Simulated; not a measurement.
HgF₂ built on the fluorite prototype, relaxed with r2SCAN. The symmetry is Fm-3m (No. 225, cubic); conventional cell a = 5.547 Å, 14.22 Å³ an atom. Around Hg lie 8 F at 2.40 Å; around F lie 4 Hg at 2.40 Å.

The axes x, y and z are those of this cell:
```yaml
crystal:
  lattice:
    - [0.00000, 2.77334, 2.77334]
    - [2.77334, 0.00000, 2.77334]
    - [2.77334, 2.77334, 0.00000]
  atoms:
    - { symbol: Hg, position: [0.00000, 0.00000, 0.00000] }
    - { symbol: F, position: [0.25000, 0.25000, 0.25000] }
    - { symbol: F, position: [0.75000, 0.75000, 0.75000] }
```

Unstrained: With HSE06 the gap is 2.898 eV and direct, at Γ. Meshes: HSE06 6×6×6. Strains are changes of length per length. (Simulation; spin polarisation is off.)

Problem. Estimate what epitaxial +4.19 % in the plane normal to [111], free normal strain -6.01 % does to the gap.

Solution. HSE06: the gap goes from 2.898 to 2.816 eV (-0.082 eV); it turns from direct (Γ) to indirect (Γ–L (0.33) → Γ); least and direct gap lie within 0.04 eV, so its kind isn't settled; with HSE06 the top three valence levels at Γ, degenerate before, become 1+2 from the top over 439 meV.

Problem. Estimate what uniaxial -2.07 % along x, other directions held does to the gap.

Solution. HSE06: the gap goes from 2.898 to 2.880 eV (-0.018 eV); with HSE06 the top three valence levels at Γ, degenerate before, become 2+1 from the top over 61 meV.

Problem. Apply uniaxial -1.25 % along [111], other directions held. How far does the gap move, against the unstrained cell?

Solution. HSE06: the gap goes from 2.898 to 2.860 eV (-0.038 eV); with HSE06 the top three valence levels at Γ, degenerate before, become 1+2 from the top over 64 meV.

Spin-orbit coupling is left out; in compounds of Pb, Bi, Tl or Hg it can lower a gap by up to about 1 eV, split its edges or invert the bands.

The meshes of the hybrids are coarse, so their gaps aren't converged to the digits shown.

The splittings at Γ are without spin-orbit coupling, which regroups them where it is of like size or larger.

Cost: 4 timed runs behind this (HSE06 single point; inputs of 3 atoms) took 33 s to 1.7 min of wall time each, on 2 to 4 threads (processor not recorded). Launch command of the longest: `dft run input.yaml --threads 2 --pin off --max-ram 2211MiB --backend cpu --events-out ev --progress --plain --runs-dir out`. The program was a development build.
